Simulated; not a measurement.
CoPt (L1₀ or tetragonal B2), relaxed and computed with several functionals (plane waves, PAW).

| functional | a (Å) | c (Å) | V (Å³/atom) | ΔH_f (eV/atom) | B₀ by P(V) fit (GPa) | spin order and moments (μB) |
|---|---|---|---|---|---|---|
| r²SCAN | … | … | … | … | … | … |
| PBEsol | 2.658 | 3.663 | 12.94 | -0.07 | 251 | ferromagnetic; net 1.10 per atom; largest site about 1.8 |
| PBE | 2.693 | 3.727 | 13.52 | -0.09 | 217 | ferromagnetic; net 1.13 per atom; largest site about 1.9 |

Question: Fill in the missing entries.

Answer: 
- r²SCAN, a (Å): 2.676
- r²SCAN, c (Å): 3.730
- r²SCAN, V (Å³/atom): 13.35
- r²SCAN, ΔH_f (eV/atom): -0.14
- r²SCAN, B₀ by P(V) fit (GPa): 228
- r²SCAN, spin order and moments (μB): ferromagnetic; net 1.22 per atom; largest site about 2.1

Spin orders computed, not proven ground states: CoPt, L1₀ or tetragonal B2 with r²SCAN ferromagnetic; CoPt, L1₀ or tetragonal B2 with PBEsol ferromagnetic; CoPt, L1₀ or tetragonal B2 with PBE ferromagnetic. All cells were relaxed under the symmetry of their starts (and spin orders); stability against distortions was not tested throughout. Spin–orbit coupling is left out wherever it is not named.

Potentials: the later of the program's two PAW sets.

The program is a plane-wave DFT code.

Formation energies count from the lowest solids of the elements computed at the same level, not from gases.
